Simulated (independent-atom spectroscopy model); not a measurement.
Calculated: angle-resolved photoelectron peak ratio of a uniform film on a substrate, with effective attenuation lengths from TPP-2M inelastic mean free paths (nominal band gaps) corrected for elastic scattering by the single-scattering albedo, Dirac-Hartree-Slater cross sections, magic-angle geometry in the dipole approximation. Angles are from the surface normal. Film C (2.02 g/cm³) on SiO₂ (2.2 g/cm³), photon energy 1486.7 eV, peaks C 1s (film) and O 1s (substrate).

Attenuation lengths: 2.89 nm for the film peak in the film, 2.38 nm for the substrate peak in the film and 2.59 nm in the substrate.

Question: The model is R = R∞·[1 − exp(−d/(L_f cos θ))]/exp(−d/(L_s cos θ)), with L_f and L_s the lengths of the film and substrate peaks in the film, and R∞ = 0.8718 the ratio of the two bulk signals. How thick is the film?

```
emission angle (°)  film/substrate ratio
                 0                  6.76
                10                  7.04
                20                  7.96
                30                  9.99
                40                  14.4
                45                  18.7
                50                  26.1
                55                  40.3
```

Answer: d = 5.3 nm. At normal emission 1 − exp(−d/L_f) = 0.840 and exp(−d/L_s) = 0.108, which gives R ≈ 6.76.
